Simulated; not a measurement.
Values for one crystal, relaxed and computed with plane-wave PAW PBEsol; other levels are named.

| Item | Result |
|---|---|
| Volume per atom | 33.36 Å³ |
| Electronic character | metallic (no gap) |
| Elastic constants (relaxed ions, GPa) | C11 = 130, C12 = 15.7, C44 = 5.7 |
| Debye temperature from the elastic constants | 135 K |
| Bulk modulus (Birch–Murnaghan fit) | 53.4 GPa |
| Pressure derivative B′ | 4.8 |
| Gap with spin–orbit coupling | none (metallic) |

Q: Which compound is it?
A) Bi, simple cubic
B) V, bcc (W type)
C) Ir, bcc (W type)
D) Pd, simple cubic

A: A, Bi, simple cubic

Space group Pm-3m (simple cubic). The start of the workflow was typed in or built on a structure type; neither database checked (COD, Materials Project) lists it. It is not the phase usual at ambient conditions (space group No. 166). The cell was relaxed with PBEsol under the symmetry of its start; whether a distortion lowers the energy is not shown. As this level gives no gap, shear constants depend on the k-mesh and smearing (Fermi–Dirac, 0.1 eV here). Scalar-relativistic: spin–orbit coupling is off unless named, which matters more the heavier the elements.

Potentials: the earlier of the program's two PAW sets. The files were generated under PBE; for other functionals the program regenerates the frozen cores, and for LDA and PBEsol the local potential too.
